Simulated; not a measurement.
Level of theory: DFT, r²SCAN, scalar-relativistic, no spin polarisation; plane waves to 600 eV with PAW datasets, 8×8×8 k-mesh, Gaussian smearing of 0.05 eV; PAW files: the program's generated set soft_2.

A crystal of composition XAl, relaxed at this level of theory, gives this pattern between 10° and 80°.

Cu Kα1 powder pattern (kinematic, no thermal factors).
2θ (°) (relative intensity): 20.75 (69), 29.52 (100), 36.36 (24), 42.23 (19), 47.50 (34), 52.36 (42), 61.26 (13), 65.42 (17), 69.45 (19), 73.37 (10), 77.22 (5)

Question: Which lattice and cell does the pattern come from?

Answer: Cubic, space group Pm-3m (No. 221), a = 4.276 Å, b = 4.276 Å, c = 4.276 Å, α = 90.00°, β = 90.00°, γ = 90.00°. The line positions fix the lattice at most, not the space group, and lines under 1 % of the strongest aren't listed; this is the group of the computed cell.

A compound XAl has these computed properties.

| Quantity | Value |
| --- | --- |
| Band gap | zero (metallic) |
| Density of states at the Fermi level | 0.84 states/(eV·atom) |
| Bader charges | X 1.06; Al -1.06 e |
| Formation energy from the elements (0 K, uncorrected) | 0.08 eV/atom (unstable against the elements) |
| Bulk modulus (Birch–Murnaghan) | 22 GPa |

Sites: X on 1a, Al on 1b.

Question: Which element is X?
A. Ra
B. Ac
C. Fr
D. Th

Answer: A. X is Ra, so the compound is RaAl.

This is a trial structure made by placing the elements on a prototype's sites, so it needn't be the stable form.

These numbers lack spin–orbit coupling.

Time and hardware: 6 of the runs behind this (r2SCAN single point; inputs of 2 atoms) needed 3.9 to 13 s of wall time each (median 4 s), on 2 threads (processor not recorded). The program was a development build.
